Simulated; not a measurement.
A run. Input:

Input:
```yaml
crystal:
  lattice:
    - [2.452975132, 0.0, 0.0]
    - [-1.226487566, 2.1243387792, 0.0]
    - [0.0, 0.0, 6.7693252502]
  atoms:
    - { symbol: C, position: [0.0, 0.0, 0.25] }
    - { symbol: C, position: [0.0, 0.0, 0.75] }
    - { symbol: C, position: [0.3333333333, 0.6666666667, 0.25] }
    - { symbol: C, position: [0.6666666667, 0.3333333333, 0.75] }
kpoints:
  mp_grid: { grid: [19, 19, 6] }
  band_path:
    path:
      - [[0.0, 0.0, 0.0], [0.5, 0.0, 0.0], [0.3333333333, 0.3333333333, 0.0], [0.0, 0.0, 0.0], [0.0, 0.0, 0.5], [0.5, 0.0, 0.5], [0.3333333333, 0.3333333333, 0.5], [0.0, 0.0, 0.5]]  # Γ-M-K-Γ-A-L-H-A
      - [[0.5, 0.0, 0.5], [0.5, 0.0, 0.0]]  # L-M
      - [[0.3333333333, 0.3333333333, 0.5], [0.3333333333, 0.3333333333, 0.0]]  # H-K
    npoints: 12
hamiltonian:
  xc: r2scan
  dispersion: d4
  pseudopotentials: { paw: { folder: ./paw }, kind: paw }
scf:
  n_extra_bands: 8
  convergence: { dr2_threshold: 0.0000000001 }
  occupations: { method: gaussian, width: 0.05 }
checkpoint: { write: metal.run }
output:
  forces: true
  stress: true
  eigenvalues: true
  cutoff_correction: 700 eV
  dos:
    e_range: [-15.0, 12.0]
    de: 0.05
    nscf_kmesh: { grid: [29, 29, 9] }
    projected: { site_lists: { cell: [C] } }
```

Output (shortened):

```
Pseudopotential: C, paw, valence charge 4
Functional definition: r2SCAN
Crystal: 4 atoms, lattice volume = 35.275 Å³
Basis set: ecut = 500 eV, 919 PW (Γ), exchange–correlation on 72×72×200 points (64 copies of the dense FFT grid, shifted against one another)
Bands: 16, of which v1, the nominal top of the filled ones, is band 8 counted from 1 (7 counted from 0)
Symmetry: 24 space group operations
Space group: P63/mmc (ITA 194), of the structure as read, at distance tolerance 3.3e-5 Å
k-points: 160 of 2166
SCF iter   1: F=—  HF=-1008.656461 eV  |F-HF|=—  |Δ(HF+E_count)|=         —  Δρ=1.26e-1  dr2=4.71e0  dr2_τ=1.18e0  ethr=3.10e-3  ⟨swp⟩=6.0  Hψ=13710  notcnv=0  defer=17
preconditioner: auto → none
SCF iter   2: F=—  HF=-1007.014342 eV  |F-HF|=—  |Δ(HF+E_count)|=    1.64e0  Δρ=4.90e-2  dr2=4.81e-1  dr2_τ=1.39e-2  ethr=3.10e-3  ⟨swp⟩=2.7  Hψ=6182  notcnv=0  defer=444
SCF iter   3: F=—  HF=-1006.962149 eV  |F-HF|=—  |Δ(HF+E_count)|=   5.22e-2  Δρ=9.24e-3  dr2=9.49e-3  dr2_τ=1.20e-3  ethr=3.01e-3  ⟨swp⟩=2.8  Hψ=4891  notcnv=0  defer=446
SCF iter   4: F=—  HF=-1006.967481 eV  |F-HF|=—  |Δ(HF+E_count)|=   5.33e-3  Δρ=6.08e-4  dr2=9.53e-5  dr2_τ=1.89e-5  ethr=5.93e-5  ⟨swp⟩=2.5  Hψ=4088  notcnv=0  defer=441
SCF iter   5: F=—  HF=-1006.967489 eV  |F-HF|=—  |Δ(HF+E_count)|=   8.01e-6  Δρ=2.62e-4  dr2=1.81e-5  dr2_τ=2.99e-6  ethr=5.96e-7  ⟨swp⟩=2.1  Hψ=3345  notcnv=0  defer=441
SCF iter   6: F=—  HF=-1006.967486 eV  |F-HF|=—  |Δ(HF+E_count)|=   2.83e-6  Δρ=8.83e-5  dr2=1.02e-6  dr2_τ=1.46e-7  ethr=1.13e-7  ⟨swp⟩=2.7  Hψ=3588  notcnv=0  defer=441
SCF iter   7: F=—  HF=-1006.967486 eV  |F-HF|=—  |Δ(HF+E_count)|=   5.08e-7  Δρ=8.87e-6  dr2=1.05e-8  dr2_τ=8.74e-10  ethr=6.39e-9  ⟨swp⟩=2.7  Hψ=3585  notcnv=0  defer=441
SCF iter   8: F=—  HF=-1006.967486 eV  |F-HF|=—  |Δ(HF+E_count)|=   4.80e-9  Δρ=1.28e-6  dr2=3.10e-10  dr2_τ=5.41e-11  ethr=6.55e-11  ⟨swp⟩=2.5  Hψ=3420  notcnv=0  defer=441
SCF iter   9: F=-1006.967486 eV  HF=-1006.967486 eV  |F-HF|=1.82e-12  |Δ(HF+E_count)|=  3.73e-11  Δρ=1.69e-7  dr2=2.85e-12  dr2_τ=5.29e-13  ethr=1.00e-12  ⟨swp⟩=10.3  Hψ=13062  notcnv=0
SCF 1 converged in 9 iterations: F = -1006.967486 eV  dr2 = 2.85e-12
NSCF: frozen V_eff on 111 k-points
NSCF: frozen V_eff on 425 k-points
SCF converged after 9 iterations
Free energy (F): -1006.967486 eV
Harris-Foulkes:  -1006.967486 eV  (|F-HF|=1.82e-12)
Internal energy: -1006.967486 eV  (E = F + TS)
E sigma→0 (E₀):  -1006.967486 eV
Estimated correction to a cutoff of 700 eV: -0.005833 eV
Fermi energy:    7.016638 eV
--- Per-component energies (eV) ---
  E_band       = -44.801840
  E_kinetic    = 355.007918
  E_local      = -596.207643  (includes V_loc(G=0)·N_el)
  E_nonlocal   = 92.534369
  E_hartree    = 188.014319
  E_xc         = -184.913413
  E_vxc        = -254.776891  (∫ρ·V_xc dr)
  E_paw        = -406.627035  (= ΣΔE_a)
  E_vpaw       = -31.580485  (= ΣTr[D̂ρ^β])
  E_aug_tail   = 0.000002  (compensation charges beyond the density's cutoff)
  E_vtau       = 14.192237  (kinetic-family band-sum trace: ∫τ·v_τ [+ j·A + Jᵃ·Aᵃ] dr)
  E_ewald      = -454.373150
  E_disp       = -0.303757  (pairwise vdW)
  E_core_change = -0.099096  (= ΣΔE_core)
  E_smearing   =  0.000000  (= −TS)
  E_closure    =  0.000000  (closes the sum)
  Σ components = -1006.967486   (vs F -1006.967486, Δ=0.00e0)
  [band-id]    e_kinetic+e_local+e_nonlocal+2·e_hartree+e_vxc+e_vpaw+e_augmentation_tail+e_vtau = -44.801855   (vs E_band -44.801840, Δ=-1.49e-5)
--- Forces (eV/Å), atoms counted from 1 ---
  atom   1  C      0.00000000     0.00000000     0.00000000
  atom   2  C      0.00000000     0.00000000     0.00000000
  atom   3  C      0.00000000     0.00000000     0.00000000
  atom   4  C      0.00000000     0.00000000     0.00000000
  max |Σ_I F_I| component: 2.96e-16 eV/Å
--- Stress (GPa, compression-positive) ---
        0.031531       0.000000       0.000000
        0.000000       0.031531       0.000000
        0.000000       0.000000      -0.044582
  P = ⅓ Tr σ = 0.0062 GPa (0.062 kbar)
--- Band table (eV; the first three rows and the last of 160) ---
  k-point 0: bands = ["-14.0335", "-13.7569", "-2.0641", "-0.1368", "3.7463", "3.7463", "3.7636", "3.7636", "11.3013", "15.7553", "15.7553", "15.8057", "15.8057", "17.8511", "19.4225", "19.6383"]
  k-point 1: bands = ["-14.0160", "-13.7765", "-1.9546", "-0.2939", "3.7474", "3.7474", "3.7624", "3.7624", "11.6463", "15.7586", "15.7586", "15.8022", "15.8022", "17.1451", "19.4326", "19.6182"]
  k-point 2: bands = ["-13.9673", "-13.8292", "-1.6451", "-0.6955", "3.7506", "3.7506", "3.7592", "3.7592", "12.6059", "15.6311", "15.7676", "15.7676", "15.7927", "15.7927", "19.4644", "19.5697"]
  k-point 159: bands = ["-7.0264", "-7.0264", "-6.1505", "-6.1505", "-4.0902", "-4.0902", "6.4196", "6.4196", "7.5294", "7.5294", "17.5958", "17.5958", "21.2721", "21.2721", "22.0542", "22.0542"]
```

Cost: about 28 core-seconds (a rough figure) on shared cores.

Space group P6_3/mmc (graphite). The cell was relaxed with r²SCAN+D4 under the symmetry of its start.

Potentials: the earlier of the program's two PAW sets. The files were generated under PBE; for other functionals the program regenerates the frozen cores, and for LDA and PBEsol the local potential too.

The program is a plane-wave DFT code.
